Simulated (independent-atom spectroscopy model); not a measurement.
Photoelectron survey of CmBi

Material: CmBi, density 11.953 g/cm³ (from a cell in the Crystallography Open Database). Simulated survey. Each area is atoms × Dirac-Hartree-Slater cross section × dipole angular factor (unpolarised light) × TPP-2M mean free path, with flat transmission and tabulated elemental binding energies, so there are no chemical shifts. The TPP-2M gap parameter is set to 0, which shortens the paths if the solid is an insulator. Listed are full shells bound by more than 14 eV, with kinetic energy above 150 eV and area above 1 % of the strongest (a doublet is listed only if both partners pass the cuts on binding and kinetic energy, and then whole if its stronger partner passes 1 %); Auger lines and the 2s levels of N, O and F are left out, and shallow levels are bands in real solids.

Conditions: photon energy 1486.7 eV, 45° between source and analyser.

```csv
binding energy (eV),assignment,relative intensity
16.0,Cm 6p3/2,1.6
23.8,Bi 5d5/2,6.4
26.9,Bi 5d3/2,4.6
30.0,Cm 6p1/2,0.50
92.6,Bi 5p3/2,4.9
110.0,Cm 5d5/2,14.5
119.0,Bi 5p1/2,1.8
124.0,Cm 5d3/2,10.1
157.0,Bi 4f7/2,48.9
159.3,Bi 5s,1.8
162.3,Bi 4f5/2,38.3
229.0,Cm 5p3/2,8.4
313.0,Cm 5p1/2,2.1
383.0,Cm 5s,2.3
440.1,Bi 4d5/2,39.4
464.0,Bi 4d3/2,26.8
470.0,Cm 4f7/2,100.0
484.0,Cm 4f5/2,77.9
678.8,Bi 4p3/2,15.7
805.2,Bi 4p1/2,4.5
862.0,Cm 4d5/2,39.2
916.0,Cm 4d3/2,25.0
939.0,Bi 4s,3.4
```
